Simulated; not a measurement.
Input and command of a calculation (plane waves; scalar-relativistic PAW potentials unless the input names others):

```yaml
crystal:
  lattice:
    - [4.4025692615, 0.0, 0.0]
    - [-2.2012846308, 3.8127368224, 0.0]
    - [0.0, 0.0, 5.1214497253]
  atoms:
    - { symbol: Ta, position: [0.3333333333, 0.6666666667, 0.75] }
    - { symbol: Ta, position: [0.6666666667, 0.3333333333, 0.25] }
    - { symbol: Rh, position: [0.3333333333, 0.6666666667, 0.25] }
    - { symbol: Rh, position: [0.6666666667, 0.3333333333, 0.75] }
basis:
  ecutwfc: 420
kpoints:
  mp_grid: { grid: [12, 12, 10] }
hamiltonian:
  xc: b3-lyp
scf:
  occupations: { method: gaussian, width: 0.1 }
  max_iter: 80
output:
  forces: true
  eigenvalues: true
  stress: true
relax:
  adjacent_minimum: "off"
  f_tol: 0.01
  max_steps: 80
  cell: { stress_tol: 0.05 }
```

```bash
dft run input.yaml --threads 1 --pin off --max-ram 2560MiB --backend cpu --events-out ev --progress --plain --runs-dir out
```

Task: What will the program do with this input?

Result: The program refuses it, because of an unknown functional (hamiltonian.xc: "pbe" → "b3-lyp"; the functional meant is spelt b3lyp). With the sound run's settings it is accepted.

Abridged log:
```
Error: YAML parse error: error: line 16 column 7: hamiltonian.xc: unknown variant `b3-lyp`, expected one of `lda`, `lda-pw`, `pw92`, `pbe`, `pbesol`, `rpbe`, `revpbe`, `blyp`, `pbe0`, `revpbe0`, `b3lyp`, `b3lyp5`, `hse06`, `wpbeh`, `hiss`, `lc_wpbe`, `cam_b3lyp`, `hf`, `r2scan`, `r2scanh`, `r2scan0`, `r2scan50`
  --> <input>:16:7
   |
14 |   mp_grid: { grid: [12, 12, 10] }
15 | hamiltonian:
16 |   xc: b3-lyp
   |       ^ hamiltonian.xc: unknown variant `b3-lyp`, expected one of `lda`, `lda-pw`, `pw92`, `pbe`, `pbesol`, `rpbe`, `revpbe`, `blyp`, `pbe0`, `revpbe0`, `b3lyp`, `b3lyp5`, `hse06`, `wpbeh`, `hiss`, `lc_wpbe`, `cam_b3lyp`, `hf`, `r2scan`, `r2scanh`, `r2scan0`, `r2scan50`
17 | scf:
18 |   occupations: { method: gaussian, width: 0.1 }
   |
```